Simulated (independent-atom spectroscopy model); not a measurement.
X-ray reflectivity of Ir / Al₂O₃

Model calculation of the specular X-ray reflectivity by Parratt recursion with Névot-Croce roughness and Henke factors; no beam divergence or background; θ is the grazing angle of incidence, not 2θ. Photon energy 10000 eV; layers from the top.

| layer | density (g/cm³) | thickness (nm) | roughness of its top (nm) |
| --- | --- | --- | --- |
| Ir | 22.37 | 27.8 | 0.75 |
| Al₂O₃ | 3.95 | substrate | 0.29 |

(θ (°), log₁₀ R): (0.080, -0.01), (0.110, -0.02), (0.140, -0.02), (0.170, -0.03), (0.200, -0.03), (0.230, -0.04), (0.260, -0.04), (0.290, -0.05), (0.320, -0.06), (0.350, -0.07), (0.380, -0.09), (0.410, -0.11), (0.440, -0.16), (0.470, -0.31), (0.500, -0.63), (0.530, -1.07), (0.560, -1.02), (0.590, -1.33), (0.620, -1.71), (0.650, -1.37), (0.680, -1.91), (0.710, -2.16), (0.740, -1.71), (0.770, -2.08), (0.800, -3.09), (0.830, -2.10), (0.860, -2.14), (0.890, -3.12), (0.920, -2.81), (0.950, -2.35), (0.980, -2.63), (1.010, -4.99), (1.040, -2.88), (1.070, -2.65), (1.100, -3.08), (1.130, -4.41), (1.160, -3.07), (1.190, -2.95), (1.220, -3.43), (1.250, -4.14), (1.280, -3.30), (1.310, -3.23), (1.340, -3.68), (1.370, -4.12), (1.400, -3.54), (1.430, -3.48), (1.460, -3.86), (1.490, -4.17), (1.520, -3.77), (1.550, -3.71), (1.580, -4.00), (1.610, -4.26), (1.640, -3.98), (1.670, -3.92), (1.700, -4.14), (1.730, -4.35), (1.760, -4.18), (1.790, -4.12), (1.820, -4.28), (1.850, -4.45)

The reflectivity stays below one half from 0.47° on. Away from its ends the grid shows 12 minima deeper than 0.02 in log₁₀ R, and log₁₀ R is -4.5 at 1.85°.
